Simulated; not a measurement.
CsCaH₃ (cubic perovskite, Pm-3m) at seven volumes, DFT-LDA with PAW potentials, scaled uniformly. One row is withheld.

```json
[
 {"V (Å³/atom)": "16.234", "P (GPa)": "3.19", "gap on the k-mesh (eV)": "2.49"},
 {"V (Å³/atom)": "16.770", "P (GPa)": "1.97", "gap on the k-mesh (eV)": "2.55"},
 {"V (Å³/atom)": "17.305", "P (GPa)": "0.92", "gap on the k-mesh (eV)": "2.61"},
 {"V (Å³/atom)": "17.840", "P (GPa)": "0.01", "gap on the k-mesh (eV)": "2.67"},
 {"V (Å³/atom)": "18.375", "P (GPa)": "?", "gap on the k-mesh (eV)": "?"},
 {"V (Å³/atom)": "18.910", "P (GPa)": "-1.47", "gap on the k-mesh (eV)": "2.76"},
 {"V (Å³/atom)": "19.446", "P (GPa)": "-2.07", "gap on the k-mesh (eV)": "2.79"}
]
```

Question: Fit the shown pressures and predict the withheld one.

Answer: P = (3/2)B₀(x^(7/2) − x^(5/2))[1 + (3/4)(B′ − 4)(x − 1)] with x = (V₀/V)^(2/3). Least squares on the six rows gives V₀ = 17.845 Å³/atom, B₀ = 28.3 GPa, B′ = 3.72. At V = 18.375, x = 0.9807 and P = -0.78 GPa. The run itself gave -0.78 GPa.

Question: Do the same for the gap.

Answer: A parabola in y = ln(V/V₀) gives E_g = 2.67 + (1.7)y + (-2)y² eV; at y = 0.0293 that is 2.71 eV. The run gave 2.71 eV.

The workflow started from a Materials Project entry (that database holds measured and hypothetical structures alike); the Crystallography Open Database copy checked does not list it. Its standing as an ambient phase is unchecked. The LDA relaxation kept the symmetry of its start; phonons on a q-mesh show no instability. Spin–orbit coupling is left out wherever it is not named.

Potentials: the later of the program's two PAW sets.
